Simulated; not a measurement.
**How far is this Sb3As from the hull?**

Method: DFT PBE, scalar-relativistic, plane waves, PAW. All cells share a 420 eV cutoff and Γ-centred k meshes spaced at most about 0.3 Å⁻¹ (about 0.25 or finer for metals, 2π included). No spin polarisation.

Energies over the elements count from the elements' standard structures at the same level, with no fitted energy shifts.

Temperature and zero-point effects are left out. Spin–orbit coupling, which can matter for Sb, is left out. The reference form of As is held partly by dispersion forces, which this level lacks.

The competitors are the elements and 1 reference phase of this chemical system (from databases or known types: SbAs), relaxed at the same level; other known phases may be missing.

The candidate was reached from: Fe3Cu type (Cmmm).

```xyz
4
Lattice="1.8806 -2.6482 0.0000 1.8806 2.6482 0.0000 0.0000 0.0000 10.1544" Properties=species:S:1:pos:R:3 pbc="T T T"
Sb    1.8806    0.0000    7.8168
Sb    0.0000    0.0000    5.0772
Sb    1.8806    0.0000    2.3377
As    0.0000    0.0000    0.0000
```

Question: Where does it stand against these competitors?

Answer: Not stable. Its formation energy is 0.304 eV/atom. The lowest competing mixture at this composition is this:

```tsv
phase	space group	source	share of atoms	ΔE_f (eV/atom)
Sb	-	element	0.5000	-0.0015
SbAs	R3m (No. 160)	Materials Project	0.5000	-0.010
```

The lowest database cell of Sb (-0.0015) lies slightly below the reference, hence the non-zero entry.

The mixture lies at -0.006 eV/atom, and the candidate lies 0.31 eV/atom above it. The candidate matches no cell in the subsets of the Crystallography Open Database and the Materials Project at hand. The margin is far too high for a likely synthesis.
